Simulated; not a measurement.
The end point of a relaxation of BeCo. Computed with PBEsol (plane waves to 420 eV, PAW, scalar-relativistic).

```
CELL_PARAMETERS angstrom
      2.56580     0.00000     0.00000
      0.00000     2.56580     0.00000
      0.00000     0.00000     2.56580
ATOMIC_POSITIONS crystal
  Be 0.50000 0.50000 0.50000
  Co 0.00000 0.00000 0.00000
```

Find the space group and the Wyckoff positions (tolerance 0.01 Å).

Space group Pm-3m (No. 221); a = b = c = 2.5658 Å, α = β = γ = 90.00°

```json
[
 {"atom": "Be", "site": "1b", "symmetry": "m-3m", "x": "0.5000", "y": "0.5000", "z": "0.5000"},
 {"atom": "Co", "site": "1a", "symmetry": "m-3m", "x": "0.0000", "y": "0.0000", "z": "0.0000"}
]
```

This is the CsCl type.

Give the shortest distances between elements (the closest pairs, up to four, under 3.6 Å).

Be–Co 2.22 Å; Be–Be 2.57 Å; Co–Co 2.57 Å.

The volume per atom is 8.45 Å³, the band gap is no gap (metallic) and the density of states at the Fermi level is about 0.88 states/eV/atom (0.05 eV Fermi–Dirac broadening, 18×18×18 k-mesh). The magnetic moment is net 0.18 μB/atom, ferromagnetic.

Spin state reached: ferromagnetic (net 0.18 μB/atom), from parallel starting moments; other spin orders were not run from this start.

The run could not lose the symmetry of its start.
